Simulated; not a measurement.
Ca (fcc (Cu type)), relaxed and computed with several functionals (plane waves, PAW).

```
functional       a (Å)
----------  ----------
LDA         (withheld)
r²SCAN           5.567
PBE              5.526
r²SCAN+D4        5.546
PBEsol           5.455
PBE+D3(BJ)       5.435
```

Task: What belongs in the gaps?

Result: 
- LDA, a (Å): 5.336

All cells were relaxed under the symmetry of their starts (and spin orders); stability against distortions was not tested throughout.

Potentials: the earlier of the program's two PAW sets. The files were generated under PBE; for other functionals the program regenerates the frozen cores, and for LDA and PBEsol the local potential too.

The program is a plane-wave DFT code.
